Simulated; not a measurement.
Data:

Mg₂Ga₅:
```
Mg2Ga5
1.0
   -4.29234     4.29234     3.52609
    4.29234    -4.29234     3.52609
    4.29234     4.29234    -3.52609
Mg Ga
4 10
Direct
  0.70084   0.70084   0.40167
  0.29916   0.29916   0.59833
  0.70084   0.29916   0.00000
  0.29916   0.70084   0.00000
  0.88389   0.18218   0.70171
  0.11611   0.81782   0.29829
  0.18218   0.48047   0.29829
  0.81782   0.51953   0.70171
  0.48047   0.18218   0.29829
  0.51953   0.81782   0.70171
  0.18218   0.88389   0.70171
  0.81782   0.11611   0.29829
  0.70673   0.70673   0.00000
  0.29327   0.29327   0.00000
```

This is the r²SCAN-relaxed structure.

Q: All from plane-wave PAW r²SCAN, unless another level is named. Give the formation energy from the elements (no fitted shifts).

A: -0.14 eV/atom.

Q: Predict the density of states at the Fermi level.

A: 0.22 states/eV per atom (mean over ±0.08 eV).

Space group I4/mmm. The workflow started from a Materials Project entry (that database holds measured and hypothetical structures alike); the Crystallography Open Database copy checked does not list it. Whether it is the stable phase at ambient conditions was not checked. Symmetry was held in the r²SCAN relaxation; its stability against distortions is not shown here. The references are the lowest solids computed at this level, not always the standard phases. Spin–orbit coupling is left out wherever it is not named.

Potentials: the earlier of the program's two PAW sets.
